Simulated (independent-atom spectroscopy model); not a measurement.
**X-ray reflectivity of SiO₂ / SiC**

Model calculation of the specular X-ray reflectivity by Parratt recursion with Névot-Croce roughness and Henke factors; no beam divergence or background; θ is the grazing angle of incidence, not 2θ. Photon energy 6930.3 eV; layers from the top.

| layer | density (g/cm³) | thickness (nm) | roughness of its top (nm) |
| --- | --- | --- | --- |
| SiO₂ | 2.07 | 42.9 | 0.37 |
| SiC | 3.21 | substrate | 0.2 |

(θ (°), log₁₀ R): (0.080, -0.01), (0.110, -0.01), (0.140, -0.01), (0.170, -0.01), (0.200, -0.02), (0.230, -0.04), (0.260, -0.72), (0.290, -0.17), (0.320, -0.93), (0.350, -1.03), (0.380, -2.53), (0.410, -1.73), (0.440, -1.64), (0.470, -2.45), (0.500, -2.53), (0.530, -2.06), (0.560, -2.36), (0.590, -3.54), (0.620, -2.60), (0.650, -2.47), (0.680, -3.00), (0.710, -3.57), (0.740, -2.82), (0.770, -2.85), (0.800, -3.57), (0.830, -3.58), (0.860, -3.05), (0.890, -3.19), (0.920, -4.08), (0.950, -3.68), (0.980, -3.28), (1.010, -3.50), (1.040, -4.51), (1.070, -3.80), (1.100, -3.49), (1.130, -3.78), (1.160, -4.83), (1.190, -3.93), (1.220, -3.69), (1.250, -4.04), (1.280, -5.05), (1.310, -4.07), (1.340, -3.88), (1.370, -4.29), (1.400, -5.19), (1.430, -4.20), (1.460, -4.06), (1.490, -4.52), (1.520, -5.28), (1.550, -4.34)

The reflectivity stays below one half from 0.32° on. Away from its ends the grid shows 12 minima deeper than 0.02 in log₁₀ R, and log₁₀ R is -4.3 at 1.55°. Above the critical angle this step would barely resolve the fastest fringes.
